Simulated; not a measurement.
BeSe (zinc blende, space group No. 216) under volume change, HSE06 (plane waves, PAW), scaled uniformly.

```json
[
 {"V (Å³/atom)": "15.508", "E − E(relaxed) (meV/atom)": "40.6", "P (GPa)": "9.14"},
 {"V (Å³/atom)": "16.020", "E − E(relaxed) (meV/atom)": "17.1", "P (GPa)": "5.63"},
 {"V (Å³/atom)": "16.531", "E − E(relaxed) (meV/atom)": "___", "P (GPa)": "___"},
 {"V (Å³/atom)": "17.042", "E − E(relaxed) (meV/atom)": "0.0", "P (GPa)": "0.00"},
 {"V (Å³/atom)": "17.553", "E − E(relaxed) (meV/atom)": "___", "P (GPa)": "___"},
 {"V (Å³/atom)": "18.065", "E − E(relaxed) (meV/atom)": "14.1", "P (GPa)": "-4.20"},
 {"V (Å³/atom)": "18.576", "E − E(relaxed) (meV/atom)": "30.3", "P (GPa)": "-5.90"}
]
```

### Question
Fill in the missing entries.

### Answer

- 17.553, E − E(relaxed) (meV/atom): 3.7
- 17.553, P (GPa): -2.25
- 16.531, E − E(relaxed) (meV/atom): 4.1
- 16.531, P (GPa): 2.62

### Question
What does a third-order Birch–Murnaghan fit give for V₀, B₀ and B′?

### Answer
V₀ = 17.04 Å³/atom, B₀ = 80.8 GPa, B′ = 3.8.

Space group F-43m (zinc blende). The HSE06 relaxation kept the symmetry of its start.

Potentials: the later of the program's two PAW sets.
